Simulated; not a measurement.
Relaxed NbN (rock salt):

```yaml
crystal:
  lattice:
    - [0.00000, 4.41122, 4.41122]
    - [2.20561, 0.00000, 2.20561]
    - [2.20561, 2.20561, 0.00000]
  atoms:
    - { symbol: N, position: [0.00000, 0.00000, 0.00000] }
    - { symbol: N, position: [0.50000, 0.00000, 0.00000] }
    - { symbol: Nb, position: [0.25000, 0.50000, 0.50000] }
    - { symbol: Nb, position: [0.75000, 0.50000, 0.50000] }
```

A phonon eigenvector at L = (0.5, 0.0, 0.0) is frozen into this cell: atom i moves by Q times the vector below, so Q is the largest atomic displacement, in Å. The cell is held. (q is in reciprocal vectors of the primitive cell; the cell shown is doubled to hold the pattern.)

| atom | x | y | z |
|---|---|---|---|
| Nb3 | 0.577 | -0.577 | -0.577 |
| Nb4 | -0.577 | 0.577 | 0.577 |

Atoms not listed stay in place.

These are r2SCAN (plane waves to 500 eV, PAW, scalar-relativistic) values and carry that method's errors. k mesh 9×18×18 (Γ-centred), Fermi-Dirac smearing 0.05 eV. With partly filled bands, energies and forces of such displacements shift with the k mesh and the smearing. NbN is run without spin polarisation. NbN was relaxed with its symmetry unable to fall. This is a high-temperature form of NbN.

At one point of the scan the forces (eV/Å) are:

```
atom      Fx      Fy      Fz
----  ------  ------  ------
N1     0.000   0.000   0.000
N2     0.000   0.000   0.000
Nb3   -1.183   1.183   1.183
Nb4    1.183  -1.183  -1.183
```

Task: Which point is it?
(A) Q = 0.030 Å
(B) Q = 0.180 Å
(C) Q = 0.120 Å
(D) Q = 0.150 Å

Result: B, Q = 0.180 Å

(For displaced atoms, the force is minus the slope of the energy, and its curvature is a force constant, which sets phonon frequencies.)
